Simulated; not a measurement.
In$_{2}$Au (cubic Laves (MgCu2 type)) was relaxed and computed twice (plane waves, PAW), once with PBE and once with PBEsol.

```
                                                                                          run 1                                     run 2
--------------------  -------------------------------------------------------------------------  ----------------------------------------
cell                  a = 8.519 Å, b = 8.519 Å, c = 8.519 Å, α = 90.00°, β = 90.00°, γ = 90.00°  a = b = c = 8.3032 Å, α = β = γ = 90.00°
ΔH_f (eV/atom)                                                                             0.29                                      0.36
B₀ by P(V) fit (GPa)                                                                       37.8                                      50.7
```

Problem. Which run used which functional?

Solution. Run 1 is PBE, run 2 is PBEsol.

Constructed cells (a structure type filled with these elements, in neither database checked): In2Au, cubic Laves (MgCu2 type). All cells were relaxed under the symmetry of their starts (and spin orders); stability against distortions was not tested throughout. Scalar-relativistic: spin–orbit coupling is off unless named, which matters more the heavier the elements.

Potentials: the earlier of the program's two PAW sets. The files were generated under PBE; for other functionals the program regenerates the frozen cores, and for LDA and PBEsol the local potential too.

The program is a plane-wave DFT code.

Formation energies count from the lowest solids of the elements computed at the same level, not from gases.
